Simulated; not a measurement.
Level: r2SCAN, no spin polarisation; 500 eV; 5×5×5 Γ-centred mesh; fermi-dirac occupations (width 0.1 eV); the program, fixed geometry.

Computed maps in the lattice plane spanned by b (left to right, 7.85 Å, 24 points from zero) and c (bottom to top, 7.85 Å, 24 points from zero), 60° apart, at height 0.239 along a. The fields are smooth PAW ones with compensation charges, not the true ones near nuclei.

Valence density. Digits on a logarithmic scale: 0 up to 0.03 e/Å³, each further digit a factor of 1.6, 9 from 1.3 e/Å³ up:
```
445555421101234555443333
456777643101245677654433
457888865311246788876443
457899986421246899997643
356899998642235799999754
346799999753124689999864
334689999763213579999875
323568999764211357899875
321346787754200135678765
311134566653210013456654
211112344433211011234443
222222222222122222122222
234444321111233443321111
235676542101235566542100
246788864211246777764311
246888887421246799986531
236886688642246899998642
225787068853235799999864
323688768864224689999875
312468888874213468999875
321246788764211356788875
321123566654211134667765
322212234433211223455554
333333222222223333334444
```

ELF. Ten even steps from '0' (0.00) to '9' (0.90):
```
136788730000268886421111
257778985100489877763111
266666789500489876666311
266643578830278763356631
156632147871058752225662
126641826783027763423674
115764225786104876323676
302787656777201687656778
500388877786200168777888
510038998885100014788998
200001588863000000257886
000100014420001221002442
014675100000035676310000
048999851000268878873000
069999997100488777788510
059986899710488765678950
039970059950189752247883
007991008981059862815797
303998106995018874123688
500599978997003886434678
510059999996100377666677
300003799984000025666676
100100035641001001256653
113553000000025531112221
```

The cell is Cs₂PdI₆. Which atoms lie within 0.2 Å of this plane, and where (fractions of b and c)?

I at (0.24, 0.76), I at (0.76, 0.76), I at (0.76, 0.24), Cs at (0.25, 0.25). The whole cell:
```yaml
crystal:
  lattice:
    - [0.00000, 5.54737, 5.54737]
    - [5.54737, 0.00000, 5.54737]
    - [5.54737, 5.54737, 0.00000]
  atoms:
    - { symbol: I, position: [0.23920, 0.23920, 0.76080] }
    - { symbol: I, position: [0.76080, 0.76080, 0.23920] }
    - { symbol: I, position: [0.76080, 0.23920, 0.23920] }
    - { symbol: I, position: [0.23920, 0.76080, 0.76080] }
    - { symbol: I, position: [0.23920, 0.76080, 0.23920] }
    - { symbol: I, position: [0.76080, 0.23920, 0.76080] }
    - { symbol: Cs, position: [0.25000, 0.25000, 0.25000] }
    - { symbol: Cs, position: [0.75000, 0.75000, 0.75000] }
    - { symbol: Pd, position: [0.00000, 0.00000, 0.00000] }
```

Origin: a known structure type with other elements, at an estimated volume, so it need not be a known compound.

Timing: the run behind this (9 atoms in its input) took 1.7 min on one thread of Intel Xeon 6975P-C (Granite Rapids), with a peak memory of 2.1 GiB. Command: `dft run input.yaml --threads 1 --pin off --max-ram 2560MiB --backend cpu --events-out ev --progress --plain --runs-dir out`. The host was shared, and the program was a development build.
